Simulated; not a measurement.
In DFT-PBE with PAW potentials, LaAsO4 in the monoclinic phase (P2_1/c; Pearson symbol mP24) relaxes to a = 6.838 Å, b = 7.298 Å, c = 8.503 Å, β = 126.1°. As has 4 nearest neighbours from 1.70 Å (tetrahedral). Against the elements it lies at -2.34 eV/atom, with no fitted shifts.

The Kohn–Sham gap is 4.15 eV (indirect).

The first step of the workflow began from a Materials Project structure, measured or hypothetical; the Crystallography Open Database copy checked does not list it. Whether it is the stable phase at ambient conditions was not checked. Symmetry was held in the PBE relaxation; whether a distortion lowers the energy is not shown. The references are the lowest solids computed at this level, not always the standard phases (solids in place of the gases). Spin–orbit coupling is left out wherever it is not named.

Potentials: the earlier of the program's two PAW sets.
